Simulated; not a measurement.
Sb2Os in space group Pnnm (No. 58; Os on 2a, Sb on 4g) at seven volumes, plane-wave PAW PBE, shape and atoms relaxed at each. One row is withheld.

```
V (Å³/atom)  P (GPa)
-----------  -------
20.078             ?
20.740          9.00
21.402          4.11
22.064          0.00
22.726         -3.43
23.387         -6.28
24.049         -8.66
```

Fit the shown pressures and predict the withheld one.

P = (3/2)B₀(x^(7/2) − x^(5/2))[1 + (3/4)(B′ − 4)(x − 1)] with x = (V₀/V)^(2/3). Least squares on the six rows gives V₀ = 22.064 Å³/atom, B₀ = 125 GPa, B′ = 4.99. At V = 20.078, x = 1.0649 and P = 14.93 GPa. The run itself gave 14.86 GPa.

The workflow started from an entry of the Crystallography Open Database (COD, 298 K). Its standing as an ambient phase is unchecked. The cell was relaxed with PBE under the symmetry of its start; its stability against distortions is not shown here. No spin polarisation was allowed. Spin–orbit coupling is left out wherever it is not named.

Potentials: the later of the program's two PAW sets.
